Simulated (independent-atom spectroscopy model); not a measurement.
Rb₂CuH₄Cl₄O₂: electron backscattering and penetration

Material: Rb₂CuH₄Cl₄O₂, density 2.789 g/cm³ (from a DFT-relaxed cell). Monte Carlo simulation with 6000 electron tracks, free-atom Dirac elastic cross sections and the Joy-Luo stopping power; no straggling, secondaries or channelling.

Beam tilt 30° from the normal.

```tsv
beam (keV)	backscatter coefficient	mean exit energy / beam energy	depth holding 99 % of tracks (nm)	median deposition depth (nm)	radius holding 90 % of exits (nm)
7	0.31	0.69	560	170	330
10	0.30	0.69	990	310	600
20	0.31	0.69	3100	970	1900
```

Run: 1.3 s of CPU time on 1 thread of Intel(R) Xeon(R) Processor @ 2.60GHz (shared host), peak memory 0.87 GiB.
